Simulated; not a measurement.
## IrO₂: computed property card

IrO2:
```cif
data_Ir4O8
_chemical_formula_sum 'Ir4 O8'
_space_group_name_H-M_alt 'Fm-3m'
_space_group_IT_number 225
_space_group_name_Hall '-F 4 2 3'
_cell_length_a 4.95421
_cell_length_b 4.95421
_cell_length_c 4.95421
_cell_angle_alpha 90.000
_cell_angle_beta 90.000
_cell_angle_gamma 90.000
loop_
_atom_site_label
_atom_site_type_symbol
_atom_site_symmetry_multiplicity
_atom_site_Wyckoff_symbol
_atom_site_fract_x
_atom_site_fract_y
_atom_site_fract_z
_atom_site_occupancy
Ir1 Ir 4 a 0.00000 0.00000 0.00000 1
O1 O 8 c 0.25000 0.25000 0.25000 1
```
(The calculation used a cell of 3 atoms; values per cell refer to that cell.)

Space group Fm-3m (No. 225), fluorite; conventional cell a = b = c = 4.9542 Å, α = β = γ = 90.00°.

Method: DFT-PBE with PAW potentials. Structure relaxed to zero pressure with the same functional. Other levels are named where they apply.

Cell and energy:

```yaml
volume_per_atom: 10.13 Å³
density: 12.25 g/cm³
Formation energy from the elements (no fitted shifts): -0.35 eV/atom
```

Electronic structure:

```yaml
electronic_character: metallic (no gap)
Density of states at the Fermi level: 0.44 states/eV per atom (mean over ±0.08 eV)
```

Mechanics:

```yaml
Bulk modulus (Birch–Murnaghan fit): 278 GPa
Pressure derivative B′: 4.8
```

A made-up cell: these elements were put on the sites of a structure type; neither database checked (COD, Materials Project) lists it. It is not the phase usual at ambient conditions (space group No. 136). The cell was relaxed with PBE under the symmetry of its start; its stability against distortions is not shown here. The run is not spin-polarised. With an odd number of electrons in the cell and no spin polarisation, the count alone makes it a metal. The references are the lowest solids computed at this level, not always the standard phases (solids in place of the gases). Spin–orbit coupling is left out wherever it is not named.

Potentials: the later of the program's two PAW sets.
